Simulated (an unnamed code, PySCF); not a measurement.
## Predicting PBE0 gap from PBE gap

Computed values for 6 crystals follow; one value of PBE0 gap is withheld.

Computed with the unnamed code, a plane-wave PAW program and PySCF. the PBE gap: PBE, on the measured cell; the PBE0 gap: PBE0, on the measured cell. Values from PySCF stand in the rows of LiCl, diamond, Si; they rest on meshes of at most 4×4×4 k-points, too coarse for a converged PBE0 gap, and Si's PBE0 gap comes out too high.

Of the phases: diamond is metastable against graphite at zero pressure. Spin–orbit coupling is left out unless named; in separate runs it moves the gap by AgI −0.23 eV (PBEsol), ZnSe −0.12 eV (r²SCAN); no shift is given for PtAs2.

```tsv
crystal	PBE gap (eV)	PBE0 gap (eV)
PtAs2 (Pa-3)	0.26	1.26
AgI (wurtzite)	1.37	3.18
ZnSe (zinc blende)	1.29	[?]
LiCl (rock salt)	6.27	8.45
diamond	4.15	6.20
Si (diamond type)	0.57	1.93
```

Problem. Fit PBE0 gap = c + k × PBE gap by least squares to the 5 complete rows, with the units of the table, and predict the withheld value.

Solution. Means: x̄ = 2.524, ȳ = 4.204. Sums of products about the means: Sxx = 26.95, Sxy = 31.44. Slope k = 31.44/26.95 = 1.17; intercept c = 4.204 − (1.17) × 2.524 = 1.251; r² = 0.99. For ZnSe, x = 1.29, so y = 1.251 + (1.17) × 1.29 = 2.76 eV.

Check against the run. The calculation gives 3.02 eV, 9 % above the estimate. The fitted rows scatter by 0.27 eV (standard error of the fit), so this miss is within the scatter; the row farthest from the line is AgI. The usual reason for the trend: both levels see the same bonding; the dearer one adds an opening that grows slowly with the gap. The line is a summary of these rows, no law.

Where several phases of a formula are at hand, those over 0.1 eV/atom above the lowest were not drawn (by r²SCAN where it compared them, else by the largest value; a layered or molecular lowest phase counts only with a dispersion term); other phases could lie lower still. Crystals of Pb, Bi, Tl or Hg, those whose gap spin–orbit coupling moves by over 0.3 eV, and those of Te, I or Sb with no such test at hand were not drawn. The rows are a sample with a lean to familiar crystals, kept because the fitted rows follow a line with r² over 0.75 in the expected sense, which many samples do not; the withheld row is never an end of the range. Limits of the draw: first gap over 0.2 eV; no magnets, V to Ni, Ru, Rh, Os or Ir; no unfamiliar magnets, and cubic perovskites only if shown or known to be stable. As a rule kept out of such tables: 4f compounds, open-shell compounds run without a Hubbard term, cells found unstable in the tests at hand, cells close to a higher symmetry, and runs set to a pressure or over 12 % in volume from the crystal's fullest run.
